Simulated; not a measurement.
Values for one crystal, relaxed and computed with an electronic-structure code at the r²SCAN level (PAW); other levels are named.

```yaml
volume_per_atom: 17.43 Å³
electronic_character: metallic (no gap)
Gap with spin–orbit coupling: none (metallic)
debye_temperature_from_the_elastic_constants: 236 K
zone_centre_stability: no imaginary mode at Γ
Density of states at the Fermi level: 0.31 states/eV per atom (mean over ±0.08 eV)
Formation energy from the elements (no fitted shifts): -0.57 eV/atom
```

Which of these materials gives this?
(A) FeRh, CsCl type
(B) GdRh, CsCl type
(C) MnRh, CsCl type
(D) InPd, CsCl type

D, InPd, CsCl type

Space group Pm-3m (CsCl type). The r²SCAN relaxation kept the symmetry of its start. The run is not spin-polarised. As this level gives no gap, shear constants depend on the k-mesh and smearing (Fermi–Dirac, 0.1 eV here). The references are the lowest solids computed at this level, not always the standard phases. Scalar-relativistic: spin–orbit coupling is off unless named, which matters more the heavier the elements.

Potentials: the later of the program's two PAW sets.
